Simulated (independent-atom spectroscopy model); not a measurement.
## LaDy: electron backscattering and penetration

Material: LaDy, density 7.154 g/cm³ (from a DFT-relaxed cell). Monte Carlo simulation with 6000 electron tracks, free-atom Dirac elastic cross sections and the Joy-Luo stopping power; no straggling, secondaries or channelling.

Beam tilt 70° from the normal.

```
beam (keV)  backscatter coefficient  mean exit energy / beam energy  depth holding 99 % of tracks (nm)  median deposition depth (nm)  radius holding 90 % of exits (nm)
         2                     0.63                            0.78                                 42                           7.9                                 24
         5                     0.66                            0.82                                150                            33                                 86
        50                     0.68                            0.87                               5400                          1400                               2700
```

Run: 1.5 s of CPU time on 1 thread of Intel(R) Xeon(R) Processor @ 2.60GHz (shared host), peak memory 0.87 GiB.
